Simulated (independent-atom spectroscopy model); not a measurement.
LuCoB₄: electron backscattering and penetration

Material: LuCoB₄, density 8.504 g/cm³ (from a DFT-relaxed cell). Monte Carlo simulation with 6000 electron tracks, free-atom Dirac elastic cross sections and the Joy-Luo stopping power; no straggling, secondaries or channelling.

Beam tilt 0° from the normal.

| beam (keV) | backscatter coefficient | mean exit energy / beam energy | depth holding 99 % of tracks (nm) | median deposition depth (nm) | radius holding 90 % of exits (nm) |
| --- | --- | --- | --- | --- | --- |
| 2 | 0.33 | 0.70 | 36 | 11 | 16 |
| 7 | 0.36 | 0.72 | 220 | 65 | 110 |
| 15 | 0.36 | 0.72 | 700 | 210 | 370 |

Run: 0.74 s of CPU time on 1 thread of Intel(R) Xeon(R) Processor @ 2.60GHz (shared host), peak memory 0.87 GiB.
